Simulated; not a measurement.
LaCuSeO:
```cif
data_Cu2La2O2Se2
_chemical_formula_sum 'La2 Cu2 Se2 O2'
_space_group_name_H-M_alt 'P 1'
_space_group_IT_number 1
_cell_length_a 4.01623
_cell_length_b 4.01623
_cell_length_c 8.63753
_cell_angle_alpha 90.000
_cell_angle_beta 90.000
_cell_angle_gamma 90.000
loop_
_space_group_symop_operation_xyz
  'x, y, z'
loop_
_atom_site_label
_atom_site_type_symbol
_atom_site_fract_x
_atom_site_fract_y
_atom_site_fract_z
_atom_site_occupancy
La1 La 0.00000 0.50000 0.85727 1
La2 La 0.50000 0.00000 0.14273 1
Cu1 Cu 0.50000 0.50000 0.50000 1
Cu2 Cu 0.00000 0.00000 0.50000 1
Se1 Se 0.00000 0.50000 0.33142 1
Se2 Se 0.50000 0.00000 0.66858 1
O1 O 0.50000 0.50000 0.00000 1
O2 O 0.00000 0.00000 0.00000 1
```

Relaxed with PBEsol.

Problem. Decompose the optical modes at the zone centre into irreducible representations, and say which are infrared and Raman allowed.

Solution. Point group 4/mmm: Γ_opt = 2A1g + 3A2u + 2B1g + 4Eg + 3Eu. Infrared: A2u, Eu. Raman: A1g, B1g, Eg.

Problem. Assign frequencies (DFPT, PBEsol in a plane-wave PAW code; without the LO–TO term).

Solution. Eg 51, Eu 69, A2u 89, B1g 109, Eg 121, Eu 130, A2u 151, Eg 170, A1g 172, A1g 201, B1g 305, Eu 310, A2u 436, Eg 438 cm⁻¹.

Subscripts of B labels follow the axes of the standard setting.

Space group P4/nmm. The workflow started from a Materials Project entry (that database holds measured and hypothetical structures alike); the Crystallography Open Database files this formula in space group No. 129, but the cells were not matched. Its standing as an ambient phase is unchecked. Symmetry was held in the PBEsol relaxation; phonons on a q-mesh show no instability. The run is not spin-polarised. No Hubbard U is applied. Spin–orbit coupling is left out wherever it is not named.

Potentials: the later of the program's two PAW sets.
